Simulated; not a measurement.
Input file for the program:

Input:
```yaml
crystal:
  lattice:
    - [3.1000005405, 0.0, 0.0]
    - [-1.5500002703, 2.6846792198, 0.0]
    - [0.0, 0.0, 4.6]
  atoms:
    - { symbol: Li, position: [0.3333333333, 0.6666666667, 0.75] }
    - { symbol: F, position: [0.6666666667, 0.3333333333, 0.75] }
    - { symbol: F, position: [0.3333333333, 0.6666666667, 0.25] }
    - { symbol: Li, position: [0.6666666667, 0.3333333333, 0.25] }
kpoints:
  mp_grid: { grid: [9, 9, 5] }
basis: { xc_grid: 2 }
hamiltonian:
  xc: pbe
  pseudopotentials: { kind: paw }
scf:
  occupations: { method: gaussian, width: 0.05 }
relax:
  f_tol: 0.02
  max_steps: 150
  cell: {}
output: { eigenvalues: true }
```

Output (shortened):

```
Pseudopotential: Li, paw, valence charge 3
Pseudopotential: F, paw, valence charge 7
Functional definition: PBE
Crystal: 4 atoms, lattice volume = 38.284 Å³
Basis set: ecut = 420 eV, 735 PW (Γ), exchange–correlation on 48×48×64 points (8 copies of the dense FFT grid, shifted against one another)
Bands: 14, of which v1, the nominal top of the filled ones, is band 10 counted from 1 (9 counted from 0)
Symmetry: 24 space group operations
Space group: P63/mmc (ITA 194), of the structure as read, at distance tolerance 3.4e-5 Å
k-points: 36 of 405
SCF 1 converged in 6 iterations: F = -2032.193617 eV  dr2 = 5.00e-9
relax step   1: F+E_penalty+E_count = -2032.19361721 eV  Δ(F+E_penalty+E_count) = +0.000e0 eV  max|allowed force component| = 1.677e-16 eV/Å  Δτ_max = 0.0000 Å  P = +5.146 GPa  Ω = 38.284 Å³  (6 SCF iters, dr2 threshold 1.00e-7 eV, accepted)
Crystal: 4 atoms, lattice volume = 38.887 Å³
Basis set: ecut = 420 eV, 759 PW (Γ), exchange–correlation on 48×48×64 points (8 copies of the dense FFT grid, shifted against one another)
SCF 2 converged in 5 iterations: F = -2032.231931 eV  dr2 = 2.14e-8
relax step   2: F+E_penalty+E_count = -2032.23193063 eV  Δ(F+E_penalty+E_count) = -3.831e-2 eV  max|allowed force component| = 1.862e-16 eV/Å  Δτ_max = 0.0000 Å  P = +3.320 GPa  Ω = 38.887 Å³  energy of the carried Pulay correction = -2.331e-3 eV  (5 SCF …
Crystal: 4 atoms, lattice volume = 39.514 Å³
SCF 3 converged in 6 iterations: F = -2032.305096 eV  dr2 = 7.07e-10
relax step   3: F+E_penalty+E_count = -2032.30509591 eV  Δ(F+E_penalty+E_count) = -7.317e-2 eV  max|allowed force component| = 3.874e-17 eV/Å  Δτ_max = 0.0000 Å  P = -0.220 GPa  Ω = 39.514 Å³  energy of the carried Pulay correction = -5.125e-3 eV  (6 SCF …
Crystal: 4 atoms, lattice volume = 39.050 Å³
Basis set: ecut = 420 eV, 745 PW (Γ), exchange–correlation on 48×48×64 points (8 copies of the dense FFT grid, shifted against one another)
SCF 4 converged in 5 iterations: F = -2032.319213 eV  dr2 = 1.00e-7
relax step   4: F+E_penalty+E_count = -2032.31921308 eV  Δ(F+E_penalty+E_count) = -1.412e-2 eV  max|allowed force component| = 9.772e-17 eV/Å  Δτ_max = 0.0000 Å  P = -0.468 GPa  Ω = 39.050 Å³  energy of the carried Pulay correction = -3.747e-3 eV  (5 SCF …
Crystal: 4 atoms, lattice volume = 38.687 Å³
SCF 5 converged in 4 iterations: F = -2032.320938 eV  dr2 = 4.43e-8
relax step   5: F+E_penalty+E_count = -2032.32093838 eV  Δ(F+E_penalty+E_count) = -1.725e-3 eV  max|allowed force component| = 1.076e-16 eV/Å  Δτ_max = 0.0000 Å  P = +0.146 GPa  Ω = 38.687 Å³  energy of the carried Pulay correction = -2.435e-3 eV  (4 SCF …
Crystal: 4 atoms, lattice volume = 38.759 Å³
SCF 6 converged in 3 iterations: F = -2032.320707 eV  dr2 = 3.81e-8
relax step   6: F+E_penalty+E_count = -2032.32070702 eV  Δ(F+E_penalty+E_count) = +2.314e-4 eV  max|allowed force component| = 5.609e-17 eV/Å  Δτ_max = 0.0000 Å  P = +0.005 GPa  Ω = 38.759 Å³  energy of the carried Pulay correction = -2.702e-3 eV  (3 SCF …
Crystal: 4 atoms, lattice volume = 38.759 Å³
Basis set: ecut = 420 eV, 745 PW (Γ), exchange–correlation on 48×48×60 points (8 copies of the dense FFT grid, shifted against one another)
SCF 7 converged in 7 iterations: F = -2032.343499 eV  dr2 = 7.13e-12
relax step   7: F+E_penalty+E_count = -2032.34349949 eV  Δ(F+E_penalty+E_count) = -2.279e-2 eV  max|allowed force component| = 9.425e-17 eV/Å  Δτ_max = 0.0000 Å  P = +0.931 GPa  Ω = 38.759 Å³  stress off target by 1.48e0 GPa  SCF on the basis re-selected at …
Crystal: 4 atoms, lattice volume = 39.101 Å³
Basis set: ecut = 420 eV, 769 PW (Γ), exchange–correlation on 48×48×60 points (8 copies of the dense FFT grid, shifted against one another)
SCF 8 converged in 4 iterations: F = -2032.346786 eV  dr2 = 2.69e-7
relax step   8: F+E_penalty+E_count = -2032.34678581 eV  Δ(F+E_penalty+E_count) = -3.286e-3 eV  max|allowed force component| = 1.272e-16 eV/Å  Δτ_max = 0.0000 Å  P = +0.281 GPa  Ω = 39.101 Å³  energy of the carried Pulay correction = -1.426e-3 eV  (4 SCF …
Crystal: 4 atoms, lattice volume = 39.271 Å³
SCF 9 converged in 4 iterations: F = -2032.346302 eV  dr2 = 2.08e-8
relax step   9: F+E_penalty+E_count = -2032.34630175 eV  Δ(F+E_penalty+E_count) = +4.841e-4 eV  max|allowed force component| = 8.963e-17 eV/Å  Δτ_max = 0.0000 Å  P = +0.013 GPa  Ω = 39.271 Å³  energy of the carried Pulay correction = -2.139e-3 eV  (4 SCF …
Crystal: 4 atoms, lattice volume = 39.271 Å³
SCF 10 converged in 6 iterations: F = -2032.349122 eV  dr2 = 1.08e-11
relax step  10: F+E_penalty+E_count = -2032.34912236 eV  Δ(F+E_penalty+E_count) = -2.821e-3 eV  max|allowed force component| = 1.104e-16 eV/Å  Δτ_max = 0.0000 Å  P = +0.071 GPa  Ω = 39.271 Å³  stress off target by 1.65e-1 GPa  SCF on the basis re-selected at …
Crystal: 4 atoms, lattice volume = 39.313 Å³
SCF 11 converged in 3 iterations: F = -2032.349068 eV  dr2 = 1.23e-8
relax step  11: F+E_penalty+E_count = -2032.34906805 eV  Δ(F+E_penalty+E_count) = +5.431e-5 eV  max|allowed force component| = 1.064e-16 eV/Å  Δτ_max = 0.0000 Å  P = +0.003 GPa  Ω = 39.313 Å³  energy of the carried Pulay correction = -1.746e-4 eV  (3 SCF …
Crystal: 4 atoms, lattice volume = 39.313 Å³
SCF 12 converged in 6 iterations: F = -2032.349241 eV  dr2 = 2.07e-11
relax step  12: F+E_penalty+E_count = -2032.34924064 eV  Δ(F+E_penalty+E_count) = -1.726e-4 eV  max|allowed force component| = 1.162e-16 eV/Å  Δτ_max = 0.0000 Å  P = +0.006 GPa  Ω = 39.313 Å³  stress off target by 2.78e-2 GPa  SCF on the basis re-selected at …
SCF converged after 6 iterations
Free energy (F): -2032.349241 eV
Harris-Foulkes:  -2032.349241 eV  (|F-HF|=7.28e-12)
Internal energy: -2032.349241 eV  (E = F + TS)
E sigma→0 (E₀):  -2032.349241 eV
Fermi energy:    3.398010 eV
--- Per-component energies (eV) ---
  E_band       = -263.181762
  E_kinetic    = 460.332318
  E_local      = -1469.816587  (includes V_loc(G=0)·N_el)
  E_nonlocal   = 80.723830
  E_hartree    = 529.318349
  E_xc         = -183.278938
  E_vxc        = -235.023406  (∫ρ·V_xc dr)
  E_paw        = -443.542398  (= ΣΔE_a)
  E_vpaw       = -158.038587  (= ΣTr[D̂ρ^β])
  E_aug_tail   = 0.004131  (compensation charges beyond the density's cutoff)
  E_ewald      = -1006.089946
  E_smearing   =  0.000000  (= −TS)
  E_closure    =  0.000000  (closes the sum)
  Σ components = -2032.349241   (vs F -2032.349241, Δ=0.00e0)
--- Forces (eV/Å), atoms counted from 1 ---
  atom   1  Li     0.00000000     0.00000000     0.00000000
  atom   2  F      0.00000000     0.00000000     0.00000000
  atom   3  F      0.00000000     0.00000000     0.00000000
  atom   4  Li     0.00000000     0.00000000     0.00000000
  max |Σ_I F_I| component: 3.01e-17 eV/Å
--- Stress (GPa, compression-positive) ---
        0.022467       0.000000       0.000000
        0.000000       0.022467       0.000000
        0.000000       0.000000      -0.027828
  P = ⅓ Tr σ = 0.0057 GPa (0.057 kbar)
--- Band table (eV; the first three rows and the last of 36) ---
  k-point 0: bands = ["-41.3001", "-41.2359", "-20.1639", "-19.5790", "-3.0596", "-1.5492", "-1.5492", "-0.8348", "-0.8348", "-0.3699", "7.1659", "13.8575", "15.4849", "16.0500"]
  k-point 1: bands = ["-41.2937", "-41.2418", "-20.1189", "-19.6472", "-2.7846", "-1.4792", "-1.4792", "-0.9002", "-0.9002", "-0.6114", "7.5959", "12.4645", "16.0058", "16.0058"]
  k-point 2: bands = ["-41.2772", "-41.2574", "-19.9913", "-19.8120", "-2.0840", "-1.2971", "-1.2971", "-1.2548", "-1.0754", "-1.0754", "8.7835", "10.5022", "16.0770", "16.0770"]
  k-point 35: bands = ["-41.2555", "-41.2555", "-19.8819", "-19.8819", "-2.3449", "-2.2005", "-2.2005", "-1.7982", "-0.5648", "-0.5648", "11.2408", "12.1817", "12.8885", "12.8885"]
--- Relaxed structure (9 steps of the walk, 9 accepted, 3 SCFs on fresh bases) ---
  F+E_penalty+E_count = -2032.34924064 eV   max|allowed force component| = 1.162e-16 eV/Å   (the final SCF, on the basis selected at the relaxed cell)
  cell:  # Å, volume = 39.3132 Å³
    - [3.3283384333517487, 3.0993731782870094e-11, 0.0]
    - [-1.6641692167027158, 2.8824256356592173, 0.0]
    - [0.0, 0.0, 4.097821504082481]
  atoms:
    - { symbol: Li, position: [0.3333333333333333, 0.6666666666666666, 0.75] }
    - { symbol: F, position: [0.6666666666666665, 0.3333333333333333, 0.75] }
    - { symbol: F, position: [0.3333333333333333, 0.6666666666666666, 0.24999999999999997] }
    - { symbol: Li, position: [0.6666666666666665, 0.3333333333333333, 0.24999999999999997] }
```

Cost: very roughly 14 core-seconds on shared cores.

Space group P6_3/mmc. The start of the workflow was typed in or built on a structure type; neither database checked (COD, Materials Project) lists it. It is not the phase usual at ambient conditions (space group No. 225). Symmetry was held in the PBE relaxation; whether a distortion lowers the energy is not shown.

Potentials: the later of the program's two PAW sets.

The program is a plane-wave DFT code.
